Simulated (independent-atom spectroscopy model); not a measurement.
Microprobe k-ratios of Cs₂ThCl₆

Material: Cs₂ThCl₆, density 3.892 g/cm³ (from a cell in the Crystallography Open Database). k-ratios are calculated against notional pure-element standards by Monte Carlo with 8000 tracks; absorption is included, secondary fluorescence is not, and H to Be give no line.

Beam 25 keV at normal incidence, take-off angle 40°.

```
 line  mass share (%)  k-ratio  k / mass fraction  escaping fraction  mean depth (nm)
Cs Lα            37.4    0.295               0.79               0.68              990
Th Mα            32.6    0.250               0.77               0.58             1000
Cl Kα            29.9    0.248               0.83               0.63             1100
```

Run: 1.3 s of CPU time on 1 thread of Intel(R) Xeon(R) Processor @ 2.60GHz (shared host), peak memory 0.87 GiB. The time includes the standards where they had not yet been cached.
